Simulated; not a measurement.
**Is this CrTe3 stable against decomposition?**

All numbers below come from DFT PBE, scalar-relativistic, plane waves, PAW. All cells share a 420 eV cutoff and Γ-centred k meshes spaced at most about 0.3 Å⁻¹ (about 0.25 or finer for metals, 2π included). Spin is collinear.

The zero of energy is the elements' standard structures at the same level; no fitted shifts are applied.

Temperature and zero-point effects are left out. Weakly bound directions are ill-defined at this level, which has no dispersion term (CrTe3 P4/mmm, CrTe2 P-3m1). Spin–orbit coupling, which can matter for Te, is left out. The reference form of Te is held partly by dispersion forces, which this level lacks. The magnetic state reached may not be the lowest.

The competitors are the elements and 6 reference phases of this chemical system (from databases or known types: Cr2Te3, Cr3Te4, Cr5Te8, CrTe, CrTe2, CrTe3), relaxed at the same level; other known phases may be missing.

The candidate was reached from: Al3Cu type (P4/mmm).

```
CELL_PARAMETERS angstrom
3.24150 0.00000 0.00000
0.00000 3.24150 0.00000
0.00000 0.00000 10.64043
ATOMIC_POSITIONS crystal
Cr 0.00000 0.00000 0.00000
Te 0.00000 0.00000 0.50000
Te 0.50000 0.50000 0.15953
Te 0.50000 0.50000 0.84047
```

The lowest competing mixture at this composition:

```csv
phase,space group,source,share of atoms,ΔE_f (eV/atom)
Te,-,element,0.2500,0.000
CrTe2,P-3m1 (No. 164),Materials Project,0.7500,-0.185
```

**Question.** What are the hull's energy here, the candidate's formation energy and its margin?

**Answer.** The hull lies at -0.139 eV/atom, the weighted sum of the last column. The candidate has 0.164 eV/atom, which is 0.30 eV/atom above it. The candidate matches no cell in the subsets of the Crystallography Open Database and the Materials Project at hand. The margin is far too high for a likely synthesis. It carries parallel moments up to 2.7 μB, with smaller opposite ones on Te.
